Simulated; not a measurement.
Relaxed-ion elastic tensor of ScCuO$_{2}$ in space group R-3m (No. 166; Sc on 3b, Cu on 3a, O on 6c) in GPa (Voigt order), PBEsol in a plane-wave PAW code; density 4.65 g/cm³, 12.53 Å³ per atom.

```
 218  72.1   109  -0.7   0.0   0.0
72.1   218   109   0.7   0.0   0.0
 109   109   393   0.0   0.0   0.0
-0.7   0.7   0.0  19.6   0.0   0.0
 0.0   0.0   0.0   0.0  19.6  -0.7
 0.0   0.0   0.0   0.0  -0.7  73.1
```

### Question
Is the crystal mechanically stable?

### Answer
Yes: the smallest eigenvalue of C is 19.6 GPa.

### Question
Work out the Voigt, Reuss and Hill averages.

### Answer
K_V = 157, K_R = 141, K_H = 149; G_V = 58.4, G_R = 35.8, G_H = 47.1 GPa.

### Question
Give Young's modulus, Poisson's ratio, Pugh's ratio and the universal anisotropy index.

### Answer
E = 9KG/(3K + G) = 128 GPa; ν = 0.36; K/G = 3.16 (ductile by the Pugh limit of 1.75); A_U = 5G_V/G_R + K_V/K_R − 6 = 3.28.

### Question
Estimate the sound speeds and the Debye temperature.

### Answer
v_l = √((K + 4G/3)/ρ) = 6740 m/s, v_t = √(G/ρ) = 3180 m/s, mean 3580 m/s; Θ = (h/k)(3n/4πV)^(1/3) v_m = 459 K.

### Question
How much does each axis shrink under pressure?

### Answer
Linear compressibilities β_i = Σ_j S_ij (j = 1 to 3): x 3.1, y 3.1, z 0.80 per TPa.

The first step of the workflow began from a Materials Project structure, measured or hypothetical; the Crystallography Open Database files this formula in space group No. 166, but the cells were not matched. Whether it is the stable phase at ambient conditions was not checked. The cell was relaxed with PBEsol under the symmetry of its start; of distortions, only those at the zone centre were tested. The run is not spin-polarised. No Hubbard U is applied.

Potentials: the later of the program's two PAW sets.
